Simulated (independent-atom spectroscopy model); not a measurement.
Model calculation of the refractive index n = 1 − δ + i β from Henke atomic scattering factors, independent atoms; the tables cover 30 eV to 30 keV.

The intended calculation: PdPb₂F₆, density 7.222 g/cm³, photon energy 2293.2 eV.

Problem. The run returned δ = 1.757e-05 and β = 2.855e-06. What was wrong with the input?

Solution. The density was typed ten times too small, and δ and β scale with it. The sound input gives δ = 1.757e-04 and β = 2.855e-05. The typed input was:

```yaml
formula: PdPb2F6
density: 0.7222   # g/cm3
photon_energy: 2293.2   # eV
```
